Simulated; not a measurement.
MoS2 (3R-MoS2 type, space group R3m)

```
CELL_PARAMETERS angstrom
      1.57661     0.91026     5.99789
     -1.57661     0.91026     5.99789
      0.00000    -1.82051     5.99789
ATOMIC_POSITIONS crystal
  Mo 0.00002 0.00002 0.00002
  S  0.75353 0.75353 0.75353
  S  0.57975 0.57975 0.57975
```

In this cell atom 1 (Mo, nearest neighbour S at 2.399 Å; its periodic images, the nearest 3.15 Å away in the same layer, move with it) is moved by s along Cartesian z, unit vector (0.000, 0.000, 1.000); all other atoms and the cell stay fixed.

The numbers are results of PBE-D3(BJ) (plane waves to 420 eV, PAW, scalar-relativistic), not measurements. k mesh 10×10×10 (Γ-centred), Fermi-Dirac smearing 0.05 eV. Energies are smeared free energies. As the smearing reaches across the gap at some points, energies and forces of such displacements shift with the k mesh and the smearing. MoS2 is run without spin polarisation. MoS2 was relaxed with its symmetry unable to fall. The PAW data are the program's earlier set. This is one of several known forms of MoS2; the measured ambient cells at hand have space group No. 194. The zero of ΔE is the undisplaced structure.

Successive frames, forces in eV/Å:

```
frame        ΔE (meV/cell)                F on Mo1                F on S2                 F on S3
-----------  -------------  ----------------------  ---------------------  ----------------------
s = 0.000 Å              0   (0.000, 0.000, 0.000)  (0.000, 0.000, 0.001)  (0.000, 0.000, -0.001)
s = 0.144 Å            312  (0.000, 0.000, -4.299)  (0.000, 0.000, 2.534)   (0.000, 0.000, 1.765)
s = 0.288 Å           1201  (0.000, 0.000, -7.661)  (0.000, 0.000, 5.125)   (0.000, 0.000, 2.536)
```

Task: What are the energy and the forces in the next frame, s = 0.432 Å?

Result: ΔE (meV/cell) = 2433.

```csv
atom,Fx,Fy,Fz
Mo1,0.000,0.000,-9.382
S2,0.000,0.000,6.835
S3,0.000,0.000,2.547
```

(A displaced cell: forces are minus the slopes of the energy, force constants its curvatures, and phonons follow from these.)
